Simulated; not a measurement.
**Rh: stiffness from a series of strains**

```
CELL_PARAMETERS angstrom
0.00000 1.90155 1.90155
1.90155 0.00000 1.90155
1.90155 1.90155 0.00000
ATOMIC_POSITIONS crystal
Rh 0.00000 0.00000 0.00000
```

The geometry is COD entry 9008482, unchecked; take it as a test cell.

All numbers below come from DFT, LDA, all-electron LAPW, scalar-relativistic.

Numerical set-up: a Γ-centred 16×16×16 k mesh, Fermi–Dirac smearing of 0.03 eV, basis error target 0.25 meV/atom, no spin polarisation.

The strain is applied along the Cartesian axes of the cell as listed (the other components stay zero). Fractional coordinates are held (clamped ions).

σ is the change of stress from the unstrained cell, whose pressure is -11.20 GPa (positive in compression); in σ tension is positive, so slopes are stress–strain coefficients at that pressure. In a metal the k mesh adds noise.

Only quantities that a quadratic follows smoothly over the whole series are listed; rougher ones are left out.

| εxx = εyy | σzz (GPa) | σxx (GPa) |
| --- | --- | --- |
| -0.0200 | -8.11 | -13.56 |
| 0.0000 | 0.00 | 0.00 |
| 0.0100 | 3.38 | 5.62 |
| 0.0200 | 6.37 | 10.57 |

(1) Fit the series and read off the stiffness at zero strain.

(2) One run, at εxx = εyy = -0.0100, is withheld. Predict its row.

Answers

(1) Least-squares fits y = p0 + p1 x + p2 x² to the rows give σzz (GPa): p1 = 362, p2 = -2200; σxx (GPa): p1 = 603, p2 = -3700. So 2 C12 = 362 GPa and C11 + C12 = 603 GPa.

(2) The fits give -3.84, -6.42; the run gave -3.81, -6.37.

Timing: 5 timed runs behind this took 14 to 33 s of wall time each (median 21 s), on one thread of Intel Xeon 6975P-C (Granite Rapids) or Intel Xeon Platinum 8488C (Sapphire Rapids). Launch command: `dft run input.yaml --threads 1 --pin off --max-ram 3072MiB --backend cpu --events-out ev --progress --plain --runs-dir out`. The hosts were shared, and the program was a development build.
